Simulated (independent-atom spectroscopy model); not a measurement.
Dy₅Sb₃: electron backscattering and penetration

Material: Dy₅Sb₃, density 8.861 g/cm³ (from a DFT-relaxed cell). Monte Carlo simulation with 6000 electron tracks, free-atom Dirac elastic cross sections and the Joy-Luo stopping power; no straggling, secondaries or channelling.

Beam tilt 0° from the normal.

```
beam (keV)  backscatter coefficient  mean exit energy / beam energy  depth holding 99 % of tracks (nm)  median deposition depth (nm)  radius holding 90 % of exits (nm)
         2                     0.41                            0.73                                 41                            11                                 17
        20                     0.44                            0.76                               1100                           320                                570
        30                     0.45                            0.76                               2100                           600                               1100
```

Run: 1.8 s of CPU time on 1 thread of Intel(R) Xeon(R) Processor @ 2.60GHz (shared host), peak memory 0.87 GiB.
